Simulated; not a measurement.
A run. Input:

Input:
```yaml
crystal:
  lattice:
    - [0.0, 3.200992, 3.200992]
    - [3.200992, 0.0, 3.200992]
    - [3.200992, 3.200992, 0.0]
  atoms:
    - { symbol: Te, position: [0.75, 0.75, 0.75] }
    - { symbol: Mg, position: [0.0, 0.0, 0.0] }
kpoints:
  mp_grid: { grid: [7, 7, 7] }
basis: { xc_grid: 2 }
hamiltonian:
  xc: pbe
  pseudopotentials: { kind: paw }
scf:
  occupations: { method: gaussian, width: 0.05 }
relax:
  f_tol: 0.02
  max_steps: 150
  cell: {}
output: { eigenvalues: true }
```

Output (shortened):

```
Pseudopotential: Te, paw, valence charge 16
Pseudopotential: Mg, paw, valence charge 10
Functional definition: PBE
Crystal: 2 atoms, lattice volume = 65.597 Å³
Basis set: ecut = 420 eV, 1243 PW (Γ), exchange–correlation on 64×64×64 points (8 copies of the dense FFT grid, shifted against one another)
Bands: 17, of which v1, the nominal top of the filled ones, is band 13 counted from 1 (12 counted from 0)
Symmetry: 24 space group operations
Space group: F-43m (ITA 216), of the structure as read, at distance tolerance 4.0e-5 Å
k-points: 20 of 343 (time reversal used)
SCF iter   1: F=—  HF=-8905.506118 eV  |F-HF|=—  |Δ(HF+E_count)|=         —  Δρ=8.38e-4  dr2=8.04e-4  ethr=1.77e-3  ⟨swp⟩=6.0  Hψ=1867  notcnv=0
preconditioner: auto → none
SCF iter   2: F=—  HF=-8905.504515 eV  |F-HF|=—  |Δ(HF+E_count)|=   1.60e-3  Δρ=3.59e-4  dr2=8.26e-5  ethr=3.09e-6  ⟨swp⟩=2.5  Hψ=755  notcnv=0
SCF iter   3: F=—  HF=-8905.504497 eV  |F-HF|=—  |Δ(HF+E_count)|=   1.84e-5  Δρ=1.05e-4  dr2=5.12e-6  ethr=3.18e-7  ⟨swp⟩=2.0  Hψ=580  notcnv=0
SCF iter   4: F=—  HF=-8905.504499 eV  |F-HF|=—  |Δ(HF+E_count)|=   2.72e-6  Δρ=4.39e-5  dr2=8.94e-7  ethr=1.97e-8  ⟨swp⟩=2.0  Hψ=520  notcnv=0
iter 5 did not close the SCF: its close was put off for the readings that it lacked (scf_convergence_deferred on its scf_iter line)
SCF iter   5: F=-8905.504501 eV  HF=-8905.504501 eV  |F-HF|=2.76e-8  |Δ(HF+E_count)|=   1.30e-6  Δρ=8.72e-6  dr2=4.35e-8  ethr=3.44e-9  ⟨swp⟩=2.0  Hψ=420  notcnv=0
SCF iter   6: F=-8905.504501 eV  HF=-8905.504501 eV  |F-HF|=1.05e-9  |Δ(HF+E_count)|=   5.19e-8  Δρ=1.00e-6  dr2=4.77e-10  ethr=1.67e-10  ⟨swp⟩=3.0  Hψ=1426  notcnv=0
SCF 1 converged in 6 iterations: F = -8905.504501 eV  dr2 = 4.77e-10
relax step   1: F+E_penalty+E_count = -8905.50450066 eV  Δ(F+E_penalty+E_count) = +0.000e0 eV  max|allowed force component| = 8.262e-17 eV/Å  Δτ_max = 0.0000 Å  P = +1.873 GPa  Ω = 65.597 Å³  (6 SCF iters, dr2 threshold 1.00e-7 eV, accepted)
Crystal: 2 atoms, lattice volume = 70.001 Å³
Basis set: ecut = 420 eV, 1363 PW (Γ), exchange–correlation on 64×64×64 points (8 copies of the dense FFT grid, shifted against one another)
iter 1 solved again at ethr=1.44e-5 eV; its pass at ethr=3.10e-3 eV (dr2=3.74e-3 eV) is discarded
SCF iter   1: F=—  HF=-8905.522336 eV  |F-HF|=—  |Δ(HF+E_count)|=         —  Δρ=1.64e-3  dr2=3.81e-3  ethr=1.44e-5  ⟨swp⟩=2.4  Hψ=2360  notcnv=0
preconditioner: auto → none
SCF iter   2: F=—  HF=-8905.521200 eV  |F-HF|=—  |Δ(HF+E_count)|=   1.14e-3  Δρ=6.66e-4  dr2=5.31e-4  ethr=1.44e-5  ⟨swp⟩=2.2  Hψ=528  notcnv=0
SCF iter   3: F=—  HF=-8905.521221 eV  |F-HF|=—  |Δ(HF+E_count)|=   2.09e-5  Δρ=2.04e-4  dr2=3.19e-5  ethr=2.04e-6  ⟨swp⟩=2.0  Hψ=420  notcnv=0
SCF iter   4: F=—  HF=-8905.521230 eV  |F-HF|=—  |Δ(HF+E_count)|=   8.86e-6  Δρ=5.60e-5  dr2=2.69e-6  ethr=1.23e-7  ⟨swp⟩=3.0  Hψ=538  notcnv=0
SCF iter   5: F=-8905.521232 eV  HF=-8905.521232 eV  |F-HF|=7.29e-8  |Δ(HF+E_count)|=   2.45e-6  Δρ=8.30e-6  dr2=4.55e-8  ethr=7.69e-10  ⟨swp⟩=4.5  Hψ=1777  notcnv=0
SCF 2 converged in 5 iterations: F = -8905.521232 eV  dr2 = 4.55e-8
relax step   2: F+E_penalty+E_count = -8905.52123235 eV  Δ(F+E_penalty+E_count) = -1.673e-2 eV  max|allowed force component| = 4.677e-17 eV/Å  Δτ_max = 0.0000 Å  P = -0.500 GPa  Ω = 70.001 Å³  energy of the carried Pulay correction = -3.429e-4 eV  (5 SCF …
Crystal: 2 atoms, lattice volume = 69.024 Å³
iter 1 solved again at ethr=5.69e-7 eV; its pass at ethr=3.10e-3 eV (dr2=1.48e-4 eV) is discarded
SCF iter   1: F=—  HF=-8905.523029 eV  |F-HF|=—  |Δ(HF+E_count)|=         —  Δρ=3.50e-4  dr2=1.68e-4  ethr=5.69e-7  ⟨swp⟩=3.0  Hψ=2435  notcnv=0
preconditioner: auto → none
SCF iter   2: F=—  HF=-8905.522964 eV  |F-HF|=—  |Δ(HF+E_count)|=   6.45e-5  Δρ=1.38e-4  dr2=2.22e-5  ethr=5.69e-7  ⟨swp⟩=2.2  Hψ=566  notcnv=0
SCF iter   3: F=—  HF=-8905.522964 eV  |F-HF|=—  |Δ(HF+E_count)|=   5.71e-7  Δρ=4.39e-5  dr2=1.31e-6  ethr=8.53e-8  ⟨swp⟩=2.0  Hψ=420  notcnv=0
SCF iter   4: F=-8905.522964 eV  HF=-8905.522964 eV  |F-HF|=6.49e-8  |Δ(HF+E_count)|=   4.61e-7  Δρ=1.16e-5  dr2=1.18e-7  ethr=7.69e-10  ⟨swp⟩=7.2  Hψ=1779  notcnv=0
SCF 3 converged in 4 iterations: F = -8905.522964 eV  dr2 = 1.18e-7
relax step   3: F+E_penalty+E_count = -8905.52296440 eV  Δ(F+E_penalty+E_count) = -1.732e-3 eV  max|allowed force component| = 4.351e-17 eV/Å  Δτ_max = 0.0000 Å  P = -0.039 GPa  Ω = 69.024 Å³  energy of the carried Pulay correction = -2.689e-4 eV  (4 SCF …
Crystal: 2 atoms, lattice volume = 69.024 Å³
iter 1 solved again at ethr=2.51e-7 eV; its pass at ethr=3.10e-3 eV (dr2=6.53e-5 eV) is discarded
SCF iter   1: F=—  HF=-8905.521528 eV  |F-HF|=—  |Δ(HF+E_count)|=         —  Δρ=2.61e-4  dr2=1.69e-6  ethr=2.51e-7  ⟨swp⟩=3.4  Hψ=2809  notcnv=0
preconditioner: auto → none
SCF iter   2: F=—  HF=-8905.522803 eV  |F-HF|=—  |Δ(HF+E_count)|=   1.28e-3  Δρ=1.30e-4  dr2=3.11e-7  ethr=6.50e-9  ⟨swp⟩=2.0  Hψ=430  notcnv=0
SCF iter   3: F=—  HF=-8905.523194 eV  |F-HF|=—  |Δ(HF+E_count)|=   3.91e-4  Δρ=3.72e-5  dr2=4.47e-8  ethr=1.19e-9  ⟨swp⟩=2.0  Hψ=520  notcnv=0
SCF iter   4: F=—  HF=-8905.523226 eV  |F-HF|=—  |Δ(HF+E_count)|=   3.22e-5  Δρ=8.45e-6  dr2=1.90e-9  ethr=1.72e-10  ⟨swp⟩=2.8  Hψ=555  notcnv=0
SCF iter   5: F=—  HF=-8905.523228 eV  |F-HF|=—  |Δ(HF+E_count)|=   1.76e-6  Δρ=2.12e-7  dr2=3.07e-11  ethr=7.32e-12  ⟨swp⟩=2.0  Hψ=458  notcnv=0
SCF iter   6: F=-8905.523228 eV  HF=-8905.523228 eV  |F-HF|=1.82e-11  |Δ(HF+E_count)|=  2.46e-10  Δρ=5.11e-8  dr2=1.94e-12  ethr=1.00e-12  ⟨swp⟩=6.8  Hψ=1516  notcnv=0
SCF 4 converged in 6 iterations: F = -8905.523228 eV  dr2 = 1.94e-12
relax step   4: F+E_penalty+E_count = -8905.52322786 eV  Δ(F+E_penalty+E_count) = -2.635e-4 eV  max|allowed force component| = 4.087e-17 eV/Å  Δτ_max = 0.0000 Å  P = -0.040 GPa  Ω = 69.024 Å³  stress off target by 4.04e-2 GPa  SCF on the basis re-selected at …
basis re-selected at this cell: Δ(F+E_penalty+E_count) = -2.635e-4 eV, ΔP = -0.001 GPa vs the last step
the relaxation is at rest under the 24 symmetry operations that the run kept from its start: a minimum is not shown …
SCF converged after 6 iterations
Free energy (F): -8905.523228 eV
Harris-Foulkes:  -8905.523228 eV  (|F-HF|=1.82e-11)
Internal energy: -8905.523228 eV  (E = F + TS)
E sigma→0 (E₀):  -8905.523228 eV
Fermi energy:    5.255260 eV
--- Per-component energies (eV) ---
  E_band       = -673.456580
  E_kinetic    = 255.960948
  E_local      = -3335.948930  (includes V_loc(G=0)·N_el)
  E_nonlocal   = -214.150484
  E_hartree    = 1585.955954
  E_xc         = -153.021883
  E_vxc        = -141.217499  (∫ρ·V_xc dr)
  E_paw        = -4955.853933  (= ΣΔE_a)
  E_vpaw       = -410.012357  (= ΣTr[D̂ρ^β])
  E_aug_tail   = -0.000175  (compensation charges beyond the density's cutoff)
  E_ewald      = -2088.464725
  E_smearing   =  0.000000  (= −TS)
  E_closure    = 0.000000  (closes the sum)
  Σ components = -8905.523228   (vs F -8905.523228, Δ=0.00e0)
  [band-id]    e_kinetic+e_local+e_nonlocal+2·e_hartree+e_vxc+e_vpaw+e_augmentation_tail = -673.456589   (vs E_band -673.456580, Δ=-8.66e-6)
--- Forces (eV/Å), atoms counted from 1 ---
  atom   1  Te     0.00000000     0.00000000     0.00000000
  atom   2  Mg     0.00000000     0.00000000     0.00000000
  max |Σ_I F_I| component: 8.48e-17 eV/Å
--- Stress (GPa, compression-positive) ---
       -0.040444       0.000000       0.000000
        0.000000      -0.040444       0.000000
        0.000000       0.000000      -0.040444
  P = ⅓ Tr σ = -0.0404 GPa (-0.404 kbar)
--- Band table (eV; the first three rows and the last of 20) ---
  k-point 0: bands = ["-71.0290", "-37.7833", "-37.7833", "-37.7833", "-30.9655", "-30.9655", "-30.9655", "-30.9583", "-30.9583", "-6.0151", "4.0928", "4.0928", "4.0928", "6.4165", "9.5333", "9.5333", "9.5333"]
  k-point 1: bands = ["-71.0290", "-37.7833", "-37.7833", "-37.7833", "-30.9655", "-30.9654", "-30.9654", "-30.9582", "-30.9582", "-5.9232", "3.1629", "4.0058", "4.0058", "7.1722", "9.4884", "9.7364", "9.7364"]
  k-point 2: bands = ["-71.0290", "-37.7834", "-37.7833", "-37.7833", "-30.9656", "-30.9653", "-30.9653", "-30.9582", "-30.9582", "-5.6971", "1.8751", "3.8306", "3.8306", "7.4530", "9.8402", "9.8402", "10.4455"]
  k-point 19: bands = ["-71.0290", "-37.7834", "-37.7834", "-37.7833", "-30.9657", "-30.9653", "-30.9649", "-30.9583", "-30.9580", "-5.2795", "1.4452", "2.2153", "2.9438", "8.2982", "9.5798", "10.5317", "10.9622"]
--- Relaxed structure (3 steps of the walk, 3 accepted, 1 SCFs on fresh bases) ---
  F+E_penalty+E_count = -8905.52322786 eV   max|allowed force component| = 4.087e-17 eV/Å   (the final SCF, on the basis selected at the relaxed cell)
  cell:  # Å, volume = 69.0244 Å³
    - [0.0, 3.2557993352746397, 3.2557993352746397]
    - [3.2557993352746397, 0.0, 3.2557993352746397]
    - [3.2557993352746397, 3.2557993352746397, 0.0]
  atoms:
    - { symbol: Te, position: [0.75, 0.75, 0.75] }
    - { symbol: Mg, position: [0.0, 0.0, 0.0] }
```

Cost: roughly 4 core-seconds on shared cores.

The cell was relaxed with PBE under the symmetry of its start. Scalar-relativistic: spin–orbit coupling is off unless named, which matters more the heavier the elements.

Potentials: the later of the program's two PAW sets.

The program is a plane-wave DFT code.
